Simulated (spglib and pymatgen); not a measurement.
```cif
data_In12Ru4
_chemical_formula_sum 'In12 Ru4'
_space_group_name_H-M_alt 'P42/mnm'
_space_group_IT_number 136
_space_group_name_Hall '-P 4n 2n'
_cell_length_a 7.02862
_cell_length_b 7.02862
_cell_length_c 7.31361
_cell_angle_alpha 90.000
_cell_angle_beta 90.000
_cell_angle_gamma 90.000
loop_
_atom_site_label
_atom_site_type_symbol
_atom_site_symmetry_multiplicity
_atom_site_Wyckoff_symbol
_atom_site_fract_x
_atom_site_fract_y
_atom_site_fract_z
_atom_site_occupancy
In1 In 8 j 0.15528 0.15528 0.26350 1
In2 In 4 c 0.00000 0.50000 0.00000 1
Ru1 Ru 4 f 0.34410 0.34410 0.00000 1
```

Problem. Decompose the zone-centre vibrations into irreducible representations and say which are IR or Raman active.

Solution. Point group 4/mmm, 16 atoms in the primitive cell, 48 modes. Γ = 3A1g + 2A2g + 2B1g + 3B2g + 4Eg + 2A1u + 4A2u + 4B1u + 2B2u + 9Eu. Acoustic: A2u + Eu. IR active: 3A2u + 8Eu. Raman active: 3A1g + 2B1g + 3B2g + 4Eg. Silent: 2A2g + 2A1u + 4B1u + 2B2u. (Labels as in phonopy's character tables, standard setting.)

The structure is the DFT-relaxed one (GGA, GGA+U or r2SCAN) of Materials Project entry mp-607450. (spglib and pymatgen; tolerance 0.01 Å.)
